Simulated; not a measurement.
A run. Input:

Input:
```yaml
crystal:
  lattice:
    - [2.2899999244, 0.0, 0.0]
    - [-1.1449999622, 1.9831981092, 0.0]
    - [0.0, 0.0, 3.58843]
  atoms:
    - { symbol: Be, position: [0.3333333333, 0.6666666667, 0.75] }
    - { symbol: Be, position: [0.6666666667, 0.3333333333, 0.25] }
kpoints:
  mp_grid: { grid: [16, 16, 9] }
basis: { xc_grid: 2 }
hamiltonian:
  xc: lda
  pseudopotentials: { paw: { folder: ./paw }, kind: paw }
scf:
  occupations: { method: gaussian, width: 0.1 }
relax:
  f_tol: 0.02
  max_steps: 150
  cell: {}
output: { eigenvalues: true }
```

Output (shortened):

```
Pseudopotential: Be, paw, valence charge 2
Functional definition: SPW92
Crystal: 2 atoms, lattice volume = 16.297 Å³
Basis set: ecut = 420 eV, 311 PW (Γ), exchange–correlation on 32×32×48 points (8 copies of the dense FFT grid, shifted against one another)
Bands: 6, of which v1, the nominal top of the filled ones, is band 2 counted from 1 (1 counted from 0)
Symmetry: 24 space group operations
Space group: P63/mmc (ITA 194), of the structure as read, at distance tolerance 2.5e-5 Å
k-points: 150 of 2304
SCF iter   1: F=—  HF=-176.440668 eV  |F-HF|=—  |Δ(HF+E_count)|=         —  Δρ=1.43e-2  dr2=2.49e-2  ethr=3.10e-3  ⟨swp⟩=4.8  Hψ=7569  notcnv=0
preconditioner: auto → none
SCF iter   2: F=—  HF=-176.440217 eV  |F-HF|=—  |Δ(HF+E_count)|=   4.51e-4  Δρ=8.77e-3  dr2=9.72e-3  ethr=6.23e-4  ⟨swp⟩=1.0  Hψ=2100  notcnv=0
SCF iter   3: F=—  HF=-176.439153 eV  |F-HF|=—  |Δ(HF+E_count)|=   1.06e-3  Δρ=4.68e-4  dr2=3.03e-5  ethr=2.43e-4  ⟨swp⟩=1.0  Hψ=898  notcnv=0
SCF iter   4: F=—  HF=-176.439144 eV  |F-HF|=—  |Δ(HF+E_count)|=   8.55e-6  Δρ=2.05e-5  dr2=4.98e-8  ethr=2.50e-9  ⟨swp⟩=3.5  Hψ=3686  notcnv=0
SCF iter   5: F=-176.439144 eV  HF=-176.439144 eV  |F-HF|=4.68e-11  |Δ(HF+E_count)|=   5.94e-9  Δρ=1.66e-6  dr2=2.11e-10  ethr=1.25e-9  ⟨swp⟩=2.0  Hψ=2547  notcnv=0
SCF 1 converged in 5 iterations: F = -176.439144 eV  dr2 = 2.11e-10
relax step   1: F+E_penalty+E_count = -176.43914449 eV  Δ(F+E_penalty+E_count) = +0.000e0 eV  max|allowed force component| = 2.683e-16 eV/Å  Δτ_max = 0.0000 Å  P = -8.836 GPa  Ω = 16.297 Å³  (5 SCF iters, dr2 threshold 1.00e-7 eV, accepted)
Crystal: 2 atoms, lattice volume = 15.585 Å³
iter 1 solved again at ethr=2.61e-6 eV; its pass at ethr=3.10e-3 eV (dr2=1.04e-4 eV) is discarded
SCF iter   1: F=—  HF=-176.467979 eV  |F-HF|=—  |Δ(HF+E_count)|=         —  Δρ=1.17e-3  dr2=1.04e-4  ethr=2.61e-6  ⟨swp⟩=1.9  Hψ=9005  notcnv=0
preconditioner: auto → none
SCF iter   2: F=—  HF=-176.467983 eV  |F-HF|=—  |Δ(HF+E_count)|=   4.06e-6  Δρ=5.70e-4  dr2=2.31e-5  ethr=2.59e-6  ⟨swp⟩=1.0  Hψ=900  notcnv=0
SCF iter   3: F=-176.467986 eV  HF=-176.467986 eV  |F-HF|=5.31e-9  |Δ(HF+E_count)|=   2.83e-6  Δρ=1.22e-5  dr2=7.68e-9  ethr=5.00e-9  ⟨swp⟩=3.2  Hψ=3210  notcnv=0
SCF 2 converged in 3 iterations: F = -176.467986 eV  dr2 = 7.68e-9
relax step   2: F+E_penalty+E_count = -176.46798596 eV  Δ(F+E_penalty+E_count) = -2.884e-2 eV  max|allowed force component| = 1.480e-16 eV/Å  Δτ_max = 0.0000 Å  P = -3.962 GPa  Ω = 15.585 Å³  energy of the carried Pulay correction = +5.823e-5 eV  (3 SCF …
Crystal: 2 atoms, lattice volume = 15.052 Å³
Basis set: ecut = 420 eV, 299 PW (Γ), exchange–correlation on 32×32×48 points (8 copies of the dense FFT grid, shifted against one another)
iter 1 solved again at ethr=1.66e-6 eV; its pass at ethr=3.10e-3 eV (dr2=6.66e-5 eV) is discarded
SCF iter   1: F=—  HF=-176.474129 eV  |F-HF|=—  |Δ(HF+E_count)|=         —  Δρ=9.59e-4  dr2=6.64e-5  ethr=1.66e-6  ⟨swp⟩=2.3  Hψ=9031  notcnv=0
preconditioner: auto → none
SCF iter   2: F=—  HF=-176.474132 eV  |F-HF|=—  |Δ(HF+E_count)|=   2.02e-6  Δρ=4.65e-4  dr2=1.46e-5  ethr=1.66e-6  ⟨swp⟩=1.0  Hψ=900  notcnv=0
SCF iter   3: F=-176.474133 eV  HF=-176.474133 eV  |F-HF|=3.63e-9  |Δ(HF+E_count)|=   1.65e-6  Δρ=9.94e-6  dr2=4.40e-9  ethr=5.00e-9  ⟨swp⟩=3.1  Hψ=3023  notcnv=0
SCF 3 converged in 3 iterations: F = -176.474133 eV  dr2 = 4.40e-9
relax step   3: F+E_penalty+E_count = -176.47413316 eV  Δ(F+E_penalty+E_count) = -6.147e-3 eV  max|allowed force component| = 4.441e-16 eV/Å  Δτ_max = 0.0000 Å  P = +0.403 GPa  Ω = 15.052 Å³  energy of the carried Pulay correction = +1.034e-4 eV  (3 SCF …
Crystal: 2 atoms, lattice volume = 15.099 Å³
iter 1 solved again at ethr=2.72e-8 eV; its pass at ethr=3.10e-3 eV (dr2=1.09e-6 eV) is discarded
SCF iter   1: F=—  HF=-176.474188 eV  |F-HF|=—  |Δ(HF+E_count)|=         —  Δρ=1.05e-4  dr2=1.08e-6  ethr=2.72e-8  ⟨swp⟩=2.2  Hψ=8560  notcnv=0
preconditioner: auto → none
SCF iter   2: F=—  HF=-176.474187 eV  |F-HF|=—  |Δ(HF+E_count)|=   1.41e-7  Δρ=4.95e-5  dr2=2.29e-7  ethr=2.71e-8  ⟨swp⟩=1.0  Hψ=900  notcnv=0
SCF iter   3: F=-176.474187 eV  HF=-176.474187 eV  |F-HF|=4.95e-11  |Δ(HF+E_count)|=   3.12e-8  Δρ=1.11e-6  dr2=4.57e-11  ethr=5.00e-9  ⟨swp⟩=3.0  Hψ=1953  notcnv=0
SCF 4 converged in 3 iterations: F = -176.474187 eV  dr2 = 4.57e-11
relax step   4: F+E_penalty+E_count = -176.47418739 eV  Δ(F+E_penalty+E_count) = -5.423e-5 eV  max|allowed force component| = 1.850e-17 eV/Å  Δτ_max = 0.0000 Å  P = -0.016 GPa  Ω = 15.099 Å³  energy of the carried Pulay correction = +9.942e-5 eV  (3 SCF …
Crystal: 2 atoms, lattice volume = 15.098 Å³
iter 1 solved again at ethr=1.43e-9 eV; its pass at ethr=3.10e-3 eV (dr2=5.73e-8 eV) is discarded
SCF iter   1: F=—  HF=-176.474188 eV  |F-HF|=—  |Δ(HF+E_count)|=         —  Δρ=2.31e-5  dr2=5.70e-8  ethr=1.43e-9  ⟨swp⟩=2.6  Hψ=8625  notcnv=0
preconditioner: auto → none
SCF iter   2: F=-176.474188 eV  HF=-176.474188 eV  |F-HF|=2.43e-9  |Δ(HF+E_count)|=   8.49e-9  Δρ=1.08e-5  dr2=1.24e-8  ethr=3.26e-10  ⟨swp⟩=2.0  Hψ=2551  notcnv=0
SCF 5 converged in 2 iterations: F = -176.474188 eV  dr2 = 1.24e-8
relax step   5: F+E_penalty+E_count = -176.47418800 eV  Δ(F+E_penalty+E_count) = -6.062e-7 eV  max|allowed force component| = 5.089e-16 eV/Å  Δτ_max = 0.0000 Å  P = -0.004 GPa  Ω = 15.098 Å³  energy of the carried Pulay correction = +9.948e-5 eV  (2 SCF …
Crystal: 2 atoms, lattice volume = 15.098 Å³
Basis set: ecut = 420 eV, 299 PW (Γ), exchange–correlation on 30×30×48 points (8 copies of the dense FFT grid, shifted against one another)
iter 1 solved again at ethr=2.29e-9 eV; its pass at ethr=3.10e-3 eV (dr2=9.16e-8 eV) is discarded
SCF iter   1: F=—  HF=-176.474134 eV  |F-HF|=—  |Δ(HF+E_count)|=         —  Δρ=2.36e-5  dr2=1.87e-8  ethr=2.29e-9  ⟨swp⟩=3.1  Hψ=10470  notcnv=0
preconditioner: auto → none
SCF iter   2: F=—  HF=-176.474134 eV  |F-HF|=—  |Δ(HF+E_count)|=   2.13e-8  Δρ=1.17e-5  dr2=4.30e-9  ethr=4.67e-10  ⟨swp⟩=1.0  Hψ=900  notcnv=0
SCF iter   3: F=-176.474134 eV  HF=-176.474134 eV  |F-HF|=5.77e-12  |Δ(HF+E_count)|=   7.48e-9  Δρ=2.90e-7  dr2=1.61e-12  ethr=1.00e-12  ⟨swp⟩=4.0  Hψ=3154  notcnv=0
SCF 6 converged in 3 iterations: F = -176.474134 eV  dr2 = 1.61e-12
relax step   6: F+E_penalty+E_count = -176.47413425 eV  Δ(F+E_penalty+E_count) = +5.375e-5 eV  max|allowed force component| = 5.089e-16 eV/Å  Δτ_max = 0.0000 Å  P = -0.015 GPa  Ω = 15.098 Å³  stress off target by 2.60e-2 GPa  SCF on the basis re-selected at …
basis re-selected at this cell: Δ(F+E_penalty+E_count) = +5.375e-5 eV, ΔP = -0.011 GPa vs the last step
the relaxation is at rest under the 24 symmetry operations that the run kept from its start: a minimum is not shown …
SCF converged after 3 iterations
Stability not checked: this state was not tested for a lower state beside it, because too few of the mixer's solves of this state at the end of the SCF gave a …
Free energy (F): -176.474134 eV
Harris-Foulkes:  -176.474134 eV  (|F-HF|=5.77e-12)
Internal energy: -176.473414 eV  (E = F + TS)
E sigma→0 (E₀):  -176.473774 eV
Entropy (-TS):   -0.000720 eV (-0.360 meV/atom)
Fermi energy:    8.304373 eV
--- Per-component energies (eV) ---
  E_band       = 12.846916
  E_kinetic    = 44.333684
  E_local      = 6.013207  (includes V_loc(G=0)·N_el)
  E_nonlocal   = 8.102968
  E_hartree    = 0.076947
  E_xc         = -41.050449
  E_vxc        = -42.312343  (∫ρ·V_xc dr)
  E_paw        = -109.226018  (= ΣΔE_a)
  E_vpaw       = -3.444492  (= ΣTr[D̂ρ^β])
  E_aug_tail   = -0.000001  (compensation charges beyond the density's cutoff)
  E_ewald      = -84.784325
  E_core_change = 0.060574  (= ΣΔE_core)
  E_smearing   = -0.000720  (= −TS)
  E_closure    =  0.000000  (closes the sum)
  Σ components = -176.474134   (vs F -176.474134, Δ=0.00e0)
  [band-id]    e_kinetic+e_local+e_nonlocal+2·e_hartree+e_vxc+e_vpaw+e_augmentation_tail = 12.846916   (vs E_band 12.846916, Δ=-2.49e-7)
--- Forces (eV/Å), atoms counted from 1 ---
  atom   1  Be     0.00000000     0.00000000     0.00000000
  atom   2  Be     0.00000000     0.00000000     0.00000000
  max |Σ_I F_I| component: 3.70e-17 eV/Å
--- Stress (GPa, compression-positive) ---
       -0.025977       0.000000       0.000000
        0.000000      -0.025977       0.000000
        0.000000       0.000000       0.006862
  P = ⅓ Tr σ = -0.0150 GPa (-0.150 kbar)
--- Band table (eV; the first three rows and the last of 150) ---
  k-point 0: bands = ["-3.0942", "3.7615", "9.7644", "24.6433", "24.6433", "27.5785"]
  k-point 1: bands = ["-2.9870", "3.1804", "10.6025", "24.7427", "24.7427", "27.5396"]
  k-point 2: bands = ["-2.6656", "1.9795", "12.5688", "25.0323", "25.0323", "26.8308"]
  k-point 149: bands = ["6.5809", "6.9594", "8.6101", "9.6399", "15.1038", "15.3311"]
--- Relaxed structure (5 steps of the walk, 5 accepted, 1 SCFs on fresh bases) ---
  F+E_penalty+E_count = -176.47413425 eV   max|allowed force component| = 5.089e-16 eV/Å   (the final SCF, on the basis selected at the relaxed cell)
  cell:  # Å, volume = 15.0979 Å³
    - [2.2296374949216324, 0.0, 0.0]
    - [-1.1148187474608162, 1.9309227118324308, 0.0]
    - [0.0, 0.0, 3.5068594998454787]
  atoms:
    - { symbol: Be, position: [0.33333333333333326, 0.6666666666666665, 0.7500000000000002] }
    - { symbol: Be, position: [0.6666666666666666, 0.33333333333333326, 0.25000000000000006] }
```

Cost: roughly 10 core-seconds on shared cores.

Space group P6_3/mmc (hcp (Mg type)). The cell was relaxed with LDA under the symmetry of its start.

Potentials: the earlier of the program's two PAW sets. The files were generated under PBE; for other functionals the program regenerates the frozen cores, and for LDA and PBEsol the local potential too.

The program is a plane-wave DFT code.
